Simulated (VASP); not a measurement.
In AlOs (CsCl type) the Os atom of the primitive cell, with all its periodic images, is moved by 0.06 Å along [111].

```xyz
2
Lattice="3.0200 0.0000 0.0000 0.0000 3.0200 0.0000 0.0000 0.0000 3.0200" Properties=species:S:1:pos:R:3 pbc="T T T"
Os    0.0346    0.0346    0.0346
Al    1.5100    1.5100    1.5100
```

The calculation used HSE06, plane waves, standard recommended PAW potentials in VASP 6.6.1.

Cutoff 312 eV; orbitals from an earlier step on the same cell; potentials Os_pv Al; PREC = Accurate; HFSCREEN = 0.208; HFRCUT = 0; PRECFOCK = Normal; k-mesh 4×4×4 Γ-centred; Fermi–Dirac smearing of 0.1 eV; no spin polarisation; no spin–orbit coupling.

Question: What force results?

Answer: The force on it along the displacement is -0.4782 eV/Å, a force constant of 7.97 eV/Å². The cell stands under a pressure of -9.9 GPa, which shifts the constant from its value at the relaxed volume.

```json
{"atom": "Os1", "Fx (eV/Å)": "-0.2761", "Fy (eV/Å)": "-0.2761", "Fz (eV/Å)": "-0.2761"}
{"atom": "Al2", "Fx (eV/Å)": "0.2761", "Fy (eV/Å)": "0.2761", "Fz (eV/Å)": "0.2761"}
```

The k-mesh is coarse, so these values belong to this mesh and can lie far from the converged ones. Potentials made with PBE were used with another functional.

The VASP run behind this (2 atoms in its input) took 96 s on one MPI rank (processor not recorded). Launch command: `vasp_std`. The host was shared with other jobs, which can slow a run.
